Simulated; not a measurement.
RaSn in the CsCl-type structure

Method: r²SCAN, scalar-relativistic; no spin polarisation; PAW, 600 eV, Γ-centred 8×8×8 mesh, 0.05 eV Gaussian smearing. The datasets are the program's generated set soft_2.

```yaml
crystal:
  lattice:
    - [4.36747, 0.00000, 0.00000]
    - [0.00000, 4.36747, 0.00000]
    - [0.00000, 0.00000, 4.36747]
  atoms:
    - { symbol: Ra, position: [0.00000, 0.00000, 0.00000] }
    - { symbol: Sn, position: [0.50000, 0.50000, 0.50000] }
```

The start was a prototype's sites filled with these elements, not a measured cell.

The cell above was scaled in volume, its shape and atoms being fixed by the lattice's symmetry. Energies are counted from the cell above.

```tsv
V (Å³/atom)	ΔE (meV/atom)	P from the stress (GPa)
39.988	6.03	1.20
40.821	1.46	0.57
41.654	0.00	0.00
42.488	1.35	-0.51
43.321	5.23	-0.97
44.570	15.25	-1.58
```

**Question.** Do the energies and the pressures agree? Compare −ΔE/ΔV between neighbouring points (1 meV/Å³ = 0.1602 GPa) with the mean of their pressures.

**Answer.** 
```tsv
interval (Å³/atom)	−ΔE/ΔV (GPa)	mean P (GPa)
39.99 to 40.82	0.9	0.9
40.82 to 41.65	0.3	0.3
41.65 to 42.49	-0.3	-0.3
42.49 to 43.32	-0.7	-0.7
43.32 to 44.57	-1.3	-1.3
```
They differ by 0.01 GPa at most.

**Question.** What do the two routes give for V0, B0 and B0′?

**Answer.** A third-order Birch–Murnaghan fit of the energies: V0 = 41.66 Å³/atom, B0 = 27 GPa, B0′ = 4.2. A polynomial of P in ln V, with B = −dP/d ln V at P = 0: V0 = 41.65 Å³/atom, B0 = 27 GPa, B0′ = 4.2.

B0·V0 = 27.0 GPa × 41.66 Å³ = 7.01 eV/atom sets the scale: near the minimum ΔE ≈ ½ B0 V0 x², with x = V/V0 − 1, and a pressure of 0.27 GPa squeezes the volume by about 1 %. At the ends of the curve: x = −4.0 % predicts 5.6 meV/atom and the run gives 6.0; x = +7.0 % predicts 17.2 meV/atom and the run gives 15.3. The curve is steeper than the parabola on the compressed side and flatter on the expanded side: the bulk modulus rises with pressure.

Scalar-relativistic only: spin–orbit splittings of the heavy atoms' levels are missing. The run is a metal.

Timing: 6 of the runs behind this (r2SCAN single point; inputs of 2 atoms) took 18 to 60 s of wall time each (median 27 s), on 2 threads (processor not recorded). The program was a development build.
